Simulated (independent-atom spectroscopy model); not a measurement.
Model calculation of the refractive index n = 1 − δ + i β from Henke atomic scattering factors, independent atoms; the tables cover 30 eV to 30 keV.

The intended calculation: TbCuNi₄, density 9.425 g/cm³, photon energy 12398.4 eV.

Question: This was typed. What does the program do?

```yaml
formula: TbCuNi4
density: 9.425   # g/cm3
photon_energy: 60000   # eV
```

Answer: It refuses the input: photon energy outside the tables. The typed 60000 eV is above 30 keV. The sound input gives δ = 1.145e-05 and β = 9.969e-07.
